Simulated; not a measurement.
Ti3C2Cl2:
```xyz
7
Lattice="3.1894 0.0000 0.0000 -1.5947 2.7621 0.0000 0.0000 0.0000 42.0000" Properties=species:S:1:pos:R:3 pbc="T T F"
Cl     0.0000     0.0000    17.0017
Ti     0.0000     1.8414    18.7088
C      1.5947     0.9207    19.7353
Ti     0.0000     0.0000    21.0000
C      0.0000     1.8414    22.2647
Ti     1.5947     0.9207    23.2912
Cl     0.0000     0.0000    24.9983
```
Free-standing layer in the xy plane with vacuum along z and no interaction between images.

In-plane strain on the PBE-relaxed layer, atoms relaxed; DFT-PBE with PAW potentials. Strained cells keep their symmetry and size, so buckling under compression is not allowed; words on stability below refer to the unstrained layer.

```json
[
 {"strain x / y (%)": "-4 / -4", "ΔE (meV/atom)": "51.1", "tension xx (N/m)": "-17.53", "tension yy (N/m)": "-17.53", "thickness (Å)": "8.19", "work function (eV)": "4.26"},
 {"strain x / y (%)": "-2 / -2", "ΔE (meV/atom)": "…", "tension xx (N/m)": "…", "tension yy (N/m)": "…", "thickness (Å)": "…", "work function (eV)": "…"},
 {"strain x / y (%)": "-1 / 0", "ΔE (meV/atom)": "1.2", "tension xx (N/m)": "-3.12", "tension yy (N/m)": "-0.72", "thickness (Å)": "8.02", "work function (eV)": "4.49"},
 {"strain x / y (%)": "0 / 0", "ΔE (meV/atom)": "0.0", "tension xx (N/m)": "0.00", "tension yy (N/m)": "0.00", "thickness (Å)": "8.00", "work function (eV)": "4.52"},
 {"strain x / y (%)": "1 / 0", "ΔE (meV/atom)": "…", "tension xx (N/m)": "…", "tension yy (N/m)": "…", "thickness (Å)": "…", "work function (eV)": "…"},
 {"strain x / y (%)": "2 / 2", "ΔE (meV/atom)": "11.3", "tension xx (N/m)": "6.89", "tension yy (N/m)": "6.89", "thickness (Å)": "7.91", "work function (eV)": "4.66"},
 {"strain x / y (%)": "4 / 4", "ΔE (meV/atom)": "43.2", "tension xx (N/m)": "12.67", "tension yy (N/m)": "12.67", "thickness (Å)": "7.82", "work function (eV)": "4.79"}
]
```

Q: Fill in the missing entries.

A: 
- -2 / -2, ΔE (meV/atom): 12.3
- -2 / -2, tension xx (N/m): -8.13
- -2 / -2, tension yy (N/m): -8.13
- -2 / -2, thickness (Å): 8.09
- -2 / -2, work function (eV): 4.39
- 1 / 0, ΔE (meV/atom): 1.2
- 1 / 0, tension xx (N/m): 2.94
- 1 / 0, tension yy (N/m): 0.71
- 1 / 0, thickness (Å): 7.97
- 1 / 0, work function (eV): 4.56

Space group P-3m1 (M3X2T2 MXene-type). The layer was typed in or built on a layer type; whether it exists free-standing was not checked. Symmetry was held in the PBE relaxation; whether a distortion lowers the energy is not shown. No spin polarisation was allowed.

Potentials: the later of the program's two PAW sets.
